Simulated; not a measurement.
Input file of a DFT run on CmRe with the program:

```yaml
crystal:
  lattice:
    - [2.1147213186, -5.5882267066, 0.0]
    - [2.1147213186, 5.5882267066, 0.0]
    - [0.0, 0.0, 4.1675248013]
  atoms:
    - { symbol: Cm, position: [0.85475, 0.14525, 0.25], spin: 7.0 }
    - { symbol: Cm, position: [0.14525, 0.85475, 0.75], spin: 7.0 }
    - { symbol: Re, position: [0.564, 0.436, 0.25] }
    - { symbol: Re, position: [0.436, 0.564, 0.75] }
basis:
  ecutwfc: 420
  ecutrho_ratio: 4
kpoints:
  mp_grid: { grid: [6, 6, 4] }
hamiltonian:
  xc: pbesol
scf:
  occupations: { method: gaussian, width: 0.05 }
output:
  forces: true
  stress: true
  eigenvalues: true
  populations: true
magnetization:
  spin_polarized: true
```

The start was a prototype's sites filled with these elements, not a measured cell.

What the program printed, in part:

```
Pseudopotentials: kind: paw
Pseudopotential: Cm, paw, valence charge 18, recommended cutoff 420 eV (normal), Cm.paw
Pseudopotential: Re, paw, valence charge 15, recommended cutoff 420 eV (normal), Re.paw
Crystal: 4 atoms, lattice volume = 98.500 Å³
Basis set: ecut = 420 eV, 1885 PW (Γ), exchange–correlation on 80×80×60 points (8 copies of the dense FFT grid, shifted against one another)
Bands: 48, of which v1, the nominal top of the filled ones, is band 33 counted from 1 (32 counted from 0)
Symmetry: 8 space group operations
Space group: Cmcm (ITA 63), of the structure as read, at distance tolerance 4.6e-5 Å
Magnetic group: BNS 63.457 (UNI 555), of the structure as read, at distance tolerance 4.6e-5 Å
k-points: 39 of 144
Initial density: superposition of atomic densities (chi_scale 0.1, normalization cell)
Starting moments: Σ|m| = 14 μB on 2 of 4 sites
Initial wavefunctions: pseudopotential atomic-orbital guess
Functional: x = pbesol(κ = 0.804, μ = 0.12346), c = pbesol(β = 0.046)
```

```
SCF iter   1: F=—  HF=-53461.226301 eV  |F-HF|=—  |Δ(HF+E_count)|=         —  Δρ=2.19e-2 (↑2.19e-2 ↓2.04e-2)  dr2=5.26e0  dr2_m=1.92e-2  M=14.064 μB ∫|m|=14.176 μB
Mixer restart at iter 1: flushing history
SCF iter   2: F=—  HF=-53460.791280 eV  |F-HF|=—  |Δ(HF+E_count)|=   4.35e-1  Δρ=1.53e-2 (↑1.53e-2 ↓1.53e-2)  dr2=2.55e0  dr2_m=7.68e-3  M=14.149 μB ∫|m|=14.268 μB
SCF iter   3: F=—  HF=-53460.282226 eV  |F-HF|=—  |Δ(HF+E_count)|=   5.09e-1  Δρ=3.67e-3 (↑3.25e-3 ↓3.67e-3)  dr2=1.18e-1  dr2_m=1.11e-3  M=14.220 μB ∫|m|=14.432 μB
SCF iter   4: F=—  HF=-53460.264868 eV  |F-HF|=—  |Δ(HF+E_count)|=   1.74e-2  Δρ=1.82e-3 (↑1.82e-3 ↓1.58e-3)  dr2=9.53e-3  dr2_m=3.15e-4  M=14.237 μB ∫|m|=14.484 μB
SCF iter   5: F=—  HF=-53460.274195 eV  |F-HF|=—  |Δ(HF+E_count)|=   9.33e-3  Δρ=9.40e-4 (↑6.27e-4 ↓9.40e-4)  dr2=1.45e-3  dr2_m=3.99e-4  M=14.204 μB ∫|m|=14.477 μB
SCF iter   6: F=—  HF=-53460.274347 eV  |F-HF|=—  |Δ(HF+E_count)|=   1.52e-4  Δρ=3.96e-4 (↑1.82e-4 ↓3.96e-4)  dr2=5.78e-4  dr2_m=1.94e-5  M=14.195 μB ∫|m|=14.473 μB
SCF iter   7: F=—  HF=-53460.274332 eV  |F-HF|=—  |Δ(HF+E_count)|=   1.58e-5  Δρ=1.77e-4 (↑1.77e-4 ↓1.06e-4)  dr2=5.91e-5  dr2_m=2.79e-6  M=14.188 μB ∫|m|=14.469 μB
SCF iter   8: F=—  HF=-53460.274341 eV  |F-HF|=—  |Δ(HF+E_count)|=   9.72e-6  Δρ=4.55e-5 (↑2.37e-5 ↓4.55e-5)  dr2=7.44e-6  dr2_m=3.53e-7  M=14.189 μB ∫|m|=14.471 μB
SCF iter   9: F=—  HF=-53460.274343 eV  |F-HF|=—  |Δ(HF+E_count)|=   1.22e-6  Δρ=1.23e-5 (↑6.62e-6 ↓1.23e-5)  dr2=3.02e-7  dr2_m=4.46e-8  M=14.188 μB ∫|m|=14.472 μB
SCF iter  10: F=—  HF=-53460.274343 eV  |F-HF|=—  |Δ(HF+E_count)|=   5.11e-7  Δρ=4.57e-6 (↑2.56e-6 ↓4.57e-6)  dr2=5.64e-8  dr2_m=3.05e-9  M=14.188 μB ∫|m|=14.472 μB
SCF iter  11: F=-53460.274343 eV  HF=-53460.274343 eV  |F-HF|=1.60e-9  |Δ(HF+E_count)|=   6.46e-8  Δρ=1.28e-6 (↑1.28e-6 ↓1.10e-6)  dr2=3.56e-9  dr2_m=5.98e-10  M=14.188 μB ∫|m|=14.472 μB
```

```
SCF 1 converged in 11 iterations: F = -53460.274343 eV  dr2 = 3.56e-9
SCF converged after 11 iterations
Magnetization: 14.1881 μB (40.0941 up, 25.9059 down)
Absolute magnetization: 14.4767 μB (∫|ρ↑−ρ↓|, with the PAW one-centre terms)
Per-site moments (μB) at R_I (Å): [(6.74909, 1.28066), (6.74909, 1.28066), (-0.04333, 1.04263), (-0.04333, 1.04263)]
Free energy (F): -53460.274343 eV
E sigma→0 (E₀):  -53460.270861 eV
Entropy (-TS):   -0.006964 eV (-1.741 meV/atom)
Fermi energy:    15.934544 eV
--- Forces (eV/Å), atoms counted from 1 ---
  atom   1  Cm     0.00000000    -0.10315397     0.00000000
  atom   2  Cm     0.00000000     0.10315397     0.00000000
  atom   3  Re     0.00000000     1.88680796     0.00000000
  atom   4  Re     0.00000000    -1.88680796     0.00000000
--- Stress (GPa, compression-positive) ---
       -4.457327       0.000000       0.000000
        0.000000     -11.581893       0.000000
        0.000000       0.000000     -13.241647
  P = ⅓ Tr σ = -9.7603 GPa (-97.603 kbar)
--- Löwdin populations: 4 sites ---
  site symbol       q [e]    m [muB]
     0     Cm     18.1748     7.1443
     1     Cm     18.1748     7.1443
     2     Re     14.7316    -0.0629
     3     Re     14.7316    -0.0629
```

In short (PBEsol): pressure -9.8 GPa, gap on the mesh zero (metallic), site spin moments Cm 6.75 μB, largest force component 1.887 eV/Å.

It took of the order of 70 core-seconds on a shared host.

Without a U the 5f levels of Cm lie too near the Fermi level, so their share of the states there, and what hangs on it, is overstated. Scalar-relativistic only: spin–orbit splittings of the heavy atoms' levels are missing. Site moments are of spin, integrated over atomic spheres. No antiparallel order was tried. The k-mesh is coarse, so small energy differences aren't converged.
